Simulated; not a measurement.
The relaxed structure here is a generated cell of Sr: the first start was made by placing the elements on the sites of a structure type, and the end was not matched to a known phase here, so it may be hypothetical. Known forms of Sr include space group No. 225.

A relaxed structure of Sr. Space group Pm-3n (No. 223). These are r2SCAN (plane waves to 500 eV, PAW, scalar-relativistic) values and carry that method's errors.

Space group Pm-3n (No. 223); a = 7.686 Å, b = 7.686 Å, c = 7.686 Å, α = 90.00°, β = 90.00°, γ = 90.00°

```csv
atom,site,symmetry,x,y,z
Sr,6c,-4m.2,0.0000,0.5000,0.2500
Sr,2a,m-3.,0.0000,0.0000,0.0000
```

```yaml
volume_per_atom: 56.76 Å³
density: 2.56 g/cm³
band_gap: no gap (metallic)
Density of states at the Fermi level: about 0.98 states/eV/atom (0.05 eV Fermi–Dirac broadening, 6×6×6 k-mesh)
shortest_distances: Sr–Sr 3.843 Å 
k-mesh: 6×6×6
```

No spin polarisation in the result.

The run could not lose the symmetry of its start, so the end can be a saddle point.

All atoms sit on sites fixed by symmetry, so only the cell could relax.
